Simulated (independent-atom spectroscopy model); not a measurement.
Computed as the mass-weighted sum of elemental attenuation coefficients from the Elam tables. Densities come from database cells, mostly DFT-relaxed, and some compounds are hypothetical. Photon energy 122.1 keV.

Task: Order these materials by μ/ρ (cm²/g), smallest first.
A. Li₂MnF₆ (3.105 g/cm³)
B. Sm₃HfSb₅ (8.484 g/cm³)
C. Sr₄IrO₆ (6.482 g/cm³)
D. Mn₂Ga₂S₅ (3.686 g/cm³)
E. Rb₂TeO₃ (4.22 g/cm³)
F. MgNi₆Ge₆ (7.633 g/cm³)

Result: A (0.1686), D (0.2485), F (0.3306), E (0.6575), C (1.186), B (1.505).
